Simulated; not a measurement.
AlCo3:
```
CELL_PARAMETERS angstrom
      3.52924     0.00000     0.00000
      0.00000     3.52924     0.00000
      0.00000     0.00000     3.52924
ATOMIC_POSITIONS crystal
  Al 0.00000 0.00000 0.00000
  Co 0.50000 0.50000 0.00000
  Co 0.00000 0.50000 0.50000
  Co 0.50000 0.00000 0.50000
```
The run started spin-polarised and ended ferromagnetic.

Relaxed with PBEsol.

Question: Which orbitals make up the states near the Fermi level at the PBEsol level (PAW)?

Answer: Within 0.5 eV of the Fermi level: Co 3d 91 %. Projections are on Löwdin-orthogonalised atomic valence shells; empty p or d shells of many metals are not among them.

Question: Tabulate the density of states.

Answer: States/eV per cell of 4 atoms, in 0.25 eV bins, energy from the Fermi level.

```
E (eV)  total  Co 3d  Al 3p  Co 4s
------  -----  -----  -----  -----
-7.85    0.59   0.03   0.10   0.25
-7.60    0.68   0.04   0.11   0.26
-7.35    0.65   0.05   0.12   0.22
-7.10    0.62   0.06   0.12   0.19
-6.85    0.63   0.08   0.13   0.16
-6.60    0.74   0.12   0.17   0.18
-6.35    0.90   0.20   0.20   0.19
-6.10    0.99   0.28   0.21   0.19
-5.85    0.82   0.22   0.22   0.19
-5.60    0.74   0.16   0.26   0.23
-5.35    1.07   0.30   0.36   0.29
-5.10    1.88   0.84   0.46   0.39
-4.85    1.79   0.83   0.43   0.33
-4.60    2.07   1.07   0.48   0.36
-4.35    2.85   1.87   0.47   0.34
-4.10    2.07   1.39   0.30   0.26
-3.85    4.66   3.70   0.43   0.39
-3.60    4.79   3.97   0.47   0.24
-3.35    4.80   4.11   0.34   0.24
-3.10    5.53   4.56   0.47   0.36
-2.85    6.51   5.42   0.64   0.27
-2.60    6.63   5.79   0.58   0.10
-2.35    6.99   6.21   0.45   0.14
-2.10    5.52   4.87   0.34   0.13
-1.85    5.47   5.08   0.13   0.11
-1.60    8.06   7.60   0.14   0.13
-1.35   10.51   9.91   0.15   0.22
-1.10    6.54   6.08   0.16   0.13
-0.85    3.99   3.51   0.16   0.10
-0.60    4.61   4.04   0.11   0.16
-0.35    6.80   6.33   0.09   0.15
-0.10    7.18   6.66   0.11   0.19
0.15     5.04   4.54   0.15   0.14
0.40     4.25   3.68   0.18   0.10
0.65     3.05   2.57   0.18   0.09
0.90     3.14   2.57   0.29   0.09
1.15     2.48   1.96   0.33   0.09
1.40     1.04   0.53   0.33   0.09
1.65     1.00   0.50   0.33   0.08
1.90     1.18   0.59   0.40   0.09
2.15     1.93   1.06   0.58   0.15
2.40     1.51   0.71   0.51   0.13
2.65     1.23   0.49   0.45   0.12
2.90     1.07   0.38   0.42   0.11
3.15     0.94   0.30   0.38   0.10
3.40     0.82   0.23   0.34   0.08
3.65     0.72   0.18   0.30   0.07
3.90     0.66   0.16   0.27   0.06
4.15     0.66   0.15   0.23   0.08
4.40     0.73   0.15   0.20   0.15
4.65     0.91   0.17   0.19   0.28
```

Space group Pm-3m (Cu3Au type). The workflow started from a Materials Project entry (that database holds measured and hypothetical structures alike); the Crystallography Open Database copy checked does not list it. With Al and Co taken as one species the cell has the higher symmetry Fm-3m, so it may be an ordered model of a mixed-site phase. Its standing as an ambient phase is unchecked. Symmetry was held in the PBEsol relaxation; its stability against distortions is not shown here. Spin order of the final state: ferromagnetic, chosen from 4 collinear starts compared on coarse meshes (ties went to the first, and starts can fall back to one state), not a proven ground state.

Potentials: the later of the program's two PAW sets.
